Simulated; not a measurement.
MgSe (rock salt), relaxed with PBE (plane waves, PAW): a = b = c = 5.508 Å, α = β = γ = 90.00°.

```
Item                             Result
-------------------------------  ------
gap (eV)                           1.77
ΔH_f (eV/atom)                    -1.24
B₀ by P(V) fit (GPa)               60.6
electron conductivity mass (mₑ)    0.28
```

**Question.** The same phase is relaxed and computed with PBEsol in the same code. What are the cell and these values now?

**Answer.** a = b = c = 5.4498 Å, α = β = γ = 90.00°.

gap (eV): 1.78
ΔH_f (eV/atom): -1.26
B₀ by P(V) fit (GPa): 64.7
electron conductivity mass (mₑ): 0.28

All cells were relaxed under the symmetry of their starts (and spin orders); stability against distortions was not tested throughout. Spin–orbit coupling is left out wherever it is not named.

Potentials: the later of the program's two PAW sets.

The program is a plane-wave DFT code.

Formation energies count from the lowest solids of the elements computed at the same level, not from gases.
